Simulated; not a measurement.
Input file for the program:

Input:
```yaml
crystal:
  lattice:
    - [2.9232285773, 0.0, 0.0]
    - [-1.4616142886, 2.531590209, 0.0]
    - [0.0, 0.0, 12.1212595825]
  atoms:
    - { symbol: V, position: [0.6666666667, 0.3333333333, 0.5894290268] }
    - { symbol: V, position: [0.3333333333, 0.6666666667, 0.4105709732] }
    - { symbol: V, position: [0.3333333333, 0.6666666667, 0.0894290268] }
    - { symbol: V, position: [0.6666666667, 0.3333333333, 0.9105709732] }
    - { symbol: Si, position: [0.6666666667, 0.3333333333, 0.25] }
    - { symbol: Si, position: [0.3333333333, 0.6666666667, 0.75] }
    - { symbol: N, position: [0.0, 0.0, 0.5] }
    - { symbol: N, position: [0.0, 0.0, 0.0] }
kpoints:
  mp_grid: { grid: [16, 16, 4] }
basis: { xc_grid: 2 }
hamiltonian:
  xc: pbe
  pseudopotentials: { paw: { folder: ./paw }, kind: paw }
scf:
  occupations: { method: gaussian, width: 0.05 }
relax:
  f_tol: 0.01
  max_steps: 60
  cell: { stress_tol: 0.03 }
output: { eigenvalues: true }
```

Output (shortened):

```
Pseudopotential: V, paw, valence charge 13
Pseudopotential: Si, paw, valence charge 4
Pseudopotential: N, paw, valence charge 5
Functional definition: PBE
Crystal: 8 atoms, lattice volume = 89.702 Å³
Basis set: ecut = 420 eV, 1721 PW (Γ), exchange–correlation on 40×40×180 points (8 copies of the dense FFT grid, shifted against one another)
Bands: 43, of which v1, the nominal top of the filled ones, is band 35 counted from 1 (34 counted from 0)
Symmetry: 24 space group operations
Space group: P63/mmc (ITA 194), of the structure as read, at distance tolerance 4.5e-5 Å
k-points: 90 of 1024
SCF 1 converged in 9 iterations: F = -13695.471598 eV  dr2 = 2.37e-8
relax step   1: F+E_penalty+E_count = -13695.47159824 eV  Δ(F+E_penalty+E_count) = +0.000e0 eV  max|allowed force component| = 4.222e-2 eV/Å  Δτ_max = 0.0000 Å  P = +0.035 GPa  Ω = 89.702 Å³  (9 SCF iters, dr2 threshold 1.00e-7 eV, accepted)
Crystal: 8 atoms, lattice volume = 89.686 Å³
SCF 2 converged in 6 iterations: F = -13695.472538 eV  dr2 = 6.90e-9
relax step   2: F+E_penalty+E_count = -13695.47253834 eV  Δ(F+E_penalty+E_count) = -9.401e-4 eV  max|allowed force component| = 2.364e-2 eV/Å  Δτ_max = 0.0012 Å  P = +0.076 GPa  Ω = 89.686 Å³  energy of the carried Pulay correction = +3.391e-5 eV  (6 SCF …
Crystal: 8 atoms, lattice volume = 89.739 Å³
SCF 3 converged in 6 iterations: F = -13695.472697 eV  dr2 = 4.19e-9
relax step   3: F+E_penalty+E_count = -13695.47269673 eV  Δ(F+E_penalty+E_count) = -1.584e-4 eV  max|allowed force component| = 7.752e-4 eV/Å  Δτ_max = 0.0012 Å  P = -0.070 GPa  Ω = 89.739 Å³  energy of the carried Pulay correction = -7.450e-5 eV  (6 SCF …
Crystal: 8 atoms, lattice volume = 89.692 Å³
SCF 4 converged in 6 iterations: F = -13695.472797 eV  dr2 = 1.03e-10
relax step   4: F+E_penalty+E_count = -13695.47279656 eV  Δ(F+E_penalty+E_count) = -9.983e-5 eV  max|allowed force component| = 5.002e-4 eV/Å  Δτ_max = 0.0002 Å  P = +0.043 GPa  Ω = 89.692 Å³  energy of the carried Pulay correction = +2.171e-5 eV  (6 SCF …
Crystal: 8 atoms, lattice volume = 89.710 Å³
SCF 5 converged in 6 iterations: F = -13695.472762 eV  dr2 = 3.37e-11
relax step   5: F+E_penalty+E_count = -13695.47276218 eV  Δ(F+E_penalty+E_count) = +3.438e-5 eV  max|allowed force component| = 3.959e-5 eV/Å  Δτ_max = 0.0001 Å  P = +0.000 GPa  Ω = 89.710 Å³  energy of the carried Pulay correction = -1.532e-5 eV  (6 SCF …
Crystal: 8 atoms, lattice volume = 89.710 Å³
Basis set: ecut = 420 eV, 1721 PW (Γ), exchange–correlation on 40×40×162 points (8 copies of the dense FFT grid, shifted against one another)
SCF 6 converged in 8 iterations: F = -13695.472955 eV  dr2 = 8.86e-15
relax step   6: F+E_penalty+E_count = -13695.47295496 eV  Δ(F+E_penalty+E_count) = -1.928e-4 eV  max|allowed force component| = 1.273e-4 eV/Å  Δτ_max = 0.0000 Å  P = +0.001 GPa  Ω = 89.710 Å³  stress off target by 3.22e-2 GPa  SCF on the basis re-selected at …
Crystal: 8 atoms, lattice volume = 89.713 Å³
SCF 7 converged in 6 iterations: F = -13695.472948 eV  dr2 = 1.54e-11
relax step   7: F+E_penalty+E_count = -13695.47294794 eV  Δ(F+E_penalty+E_count) = +7.015e-6 eV  max|allowed force component| = 2.436e-4 eV/Å  Δτ_max = 0.0000 Å  P = +0.001 GPa  Ω = 89.713 Å³  energy of the carried Pulay correction = -1.070e-5 eV  (6 SCF …
Crystal: 8 atoms, lattice volume = 89.713 Å³
SCF 8 converged in 8 iterations: F = -13695.472963 eV  dr2 = 5.90e-15
relax step   8: F+E_penalty+E_count = -13695.47296321 eV  Δ(F+E_penalty+E_count) = -1.527e-5 eV  max|allowed force component| = 2.450e-4 eV/Å  Δτ_max = 0.0000 Å  P = +0.001 GPa  Ω = 89.713 Å³  stress off target by 1.16e-3 GPa  SCF on the basis re-selected at …
SCF converged after 8 iterations
Stability not checked: this state was not tested for a lower state beside it, because too few of the mixer's solves of this state at the end of the SCF gave a …
Free energy (F): -13695.472963 eV
Harris-Foulkes:  -13695.472963 eV  (|F-HF|=0.00e0)
Internal energy: -13695.463073 eV  (E = F + TS)
E sigma→0 (E₀):  -13695.468018 eV
Entropy (-TS):   -0.009890 eV (-1.236 meV/atom)
Fermi energy:    15.843376 eV
--- Per-component energies (eV) ---
  E_band       = -549.858164
  E_kinetic    = 1532.983590
  E_local      = -6161.381194  (includes V_loc(G=0)·N_el)
  E_nonlocal   = 443.488102
  E_hartree    = 2685.168003
  E_xc         = -697.002892
  E_vxc        = -835.435522  (∫ρ·V_xc dr)
  E_paw        = -5784.796981  (= ΣΔE_a)
  E_vpaw       = -899.855450  (= ΣTr[D̂ρ^β])
  E_aug_tail   = 0.006307  (compensation charges beyond the density's cutoff)
  E_ewald      = -5713.928008
  E_smearing   = -0.009890  (= −TS)
  E_closure    = 0.000000  (closes the sum)
  Σ components = -13695.472963   (vs F -13695.472963, Δ=0.00e0)
--- Forces (eV/Å), atoms counted from 1 ---
  atom   1  V      0.00000000     0.00000000     0.00024497
  atom   2  V      0.00000000     0.00000000    -0.00024497
  atom   3  V      0.00000000     0.00000000     0.00024497
  atom   4  V      0.00000000     0.00000000    -0.00024497
  atom   5  Si     0.00000000     0.00000000     0.00000000
  atom   6  Si     0.00000000     0.00000000     0.00000000
  atom   7  N      0.00000000     0.00000000     0.00000000
  atom   8  N      0.00000000     0.00000000     0.00000000
  max |Σ_I F_I| component: 6.94e-17 eV/Å
--- Stress (GPa, compression-positive) ---
        0.001161       0.000000       0.000000
        0.000000       0.001161       0.000000
        0.000000       0.000000       0.000301
  P = ⅓ Tr σ = 0.0009 GPa (0.009 kbar)
--- Band table (eV; the first three rows and the last of 90) ---
  k-point 0: bands = ["-48.8896", "-48.8893", "-48.8134", "-48.8131", "-22.9663", "-22.9580", "-22.6095", "-22.6095", "-22.6091", "-22.6091", "-22.5634", "-22.5571", "-22.5571", "-22.5568", "-22.5568", "-22.5544", "-1.1369", "-1.0894", "4.2629", "4.6435", …
  k-point 1: bands = ["-48.8896", "-48.8894", "-48.8133", "-48.8131", "-22.9651", "-22.9592", "-22.6094", "-22.6094", "-22.6092", "-22.6092", "-22.5620", "-22.5570", "-22.5570", "-22.5568", "-22.5568", "-22.5557", "-1.1300", "-1.0965", "4.3123", "4.5801", …
  k-point 2: bands = ["-48.8895", "-48.8895", "-48.8132", "-48.8132", "-22.9622", "-22.9622", "-22.6093", "-22.6093", "-22.6093", "-22.6093", "-22.5589", "-22.5589", "-22.5569", "-22.5569", "-22.5569", "-22.5569", "-1.1134", "-1.1134", "4.4393", "4.4393", …
  k-point 89: bands = ["-48.8033", "-48.8033", "-48.7974", "-48.7974", "-22.9358", "-22.9358", "-22.8860", "-22.8860", "-22.8732", "-22.8732", "-22.7440", "-22.7440", "-22.6177", "-22.6177", "-22.5994", "-22.5994", "-0.0836", "-0.0836", "8.8636", "8.8636", …
--- Relaxed structure (6 steps of the walk, 6 accepted, 2 SCFs on fresh bases) ---
  F+E_penalty+E_count = -13695.47296321 eV   max|allowed force component| = 2.450e-4 eV/Å   (the final SCF, on the basis selected at the relaxed cell)
  cell:  # Å, volume = 89.7129 Å³
    - [2.930121510529304, -2.8935733228073542e-11, 0.0]
    - [-1.4650607552395931, 2.537559664308078, 0.0]
    - [0.0, 0.0, 12.065715366839468]
  atoms:
    - { symbol: V, position: [0.6666666666666665, 0.3333333333333332, 0.5896322251726489] }
    - { symbol: V, position: [0.33333333333333326, 0.6666666666666665, 0.41036777482735093] }
    - { symbol: V, position: [0.33333333333333326, 0.6666666666666665, 0.08963222517264903] }
    - { symbol: V, position: [0.6666666666666665, 0.3333333333333332, 0.9103677748273508] }
    - { symbol: Si, position: [0.6666666666666665, 0.3333333333333332, 0.24999999999999994] }
    - { symbol: Si, position: [0.33333333333333326, 0.6666666666666665, 0.7499999999999998] }
    - { symbol: N, position: [0.0, 0.0, 0.4999999999999999] }
    - { symbol: N, position: [0.0, 0.0, 0.0] }
```

Cost: roughly 5 core-minutes on shared cores.

Space group P6_3/mmc. The start of the workflow was typed in or built on a structure type; neither database checked (COD, Materials Project) lists it. Whether it is the stable phase at ambient conditions was not checked. The PBE relaxation kept the symmetry of its start; its stability against distortions is not shown here. No spin polarisation was allowed.

Potentials: the earlier of the program's two PAW sets.

The program is a plane-wave DFT code.
